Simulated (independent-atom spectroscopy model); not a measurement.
Model calculation of the specular X-ray reflectivity by Parratt recursion with Névot-Croce roughness and Henke factors; no beam divergence or background; θ is the grazing angle of incidence, not 2θ. Photon energy 6930.3 eV (λ = 1.7890 Å).

Q: A film of CoSi₂ lies on Si (density 2.33 g/cm³, roughness 0.47 nm). What thickness, density and surface roughness give this curve?

```tsv
θ (°)	log₁₀ R
0.09	-0.01
0.13	-0.01
0.17	-0.01
0.21	-0.02
0.25	-0.02
0.29	-0.03
0.33	-0.06
0.37	-0.28
0.41	-0.98
0.45	-0.99
0.49	-2.08
0.53	-1.46
0.57	-1.65
0.61	-2.62
0.65	-2.10
0.69	-2.00
0.73	-2.57
0.77	-3.01
0.81	-2.44
0.85	-2.54
0.89	-3.33
0.93	-3.23
0.97	-2.82
1.01	-3.01
1.05	-3.95
1.09	-3.54
1.13	-3.18
1.17	-3.41
1.21	-4.48
1.25	-3.87
1.29	-3.52
1.33	-3.76
1.37	-4.94
1.41	-4.22
1.45	-3.85
1.49	-4.08
1.53	-5.31
1.57	-4.59
1.61	-4.17
1.65	-4.37
```

A: The curve was made with thickness 30.8 nm, density 4.87 g/cm³ and roughness 0.74 nm. In a fit the fringe spacing fixes the thickness, the fringe contrast, and the critical angle where the film's is the higher one, the density, and the decay at high angle the roughness. Three successive clear minima on this grid, from 1.21° to 1.53°, give λ/(2Δsin θ) ≈ 32 nm without a refraction correction.
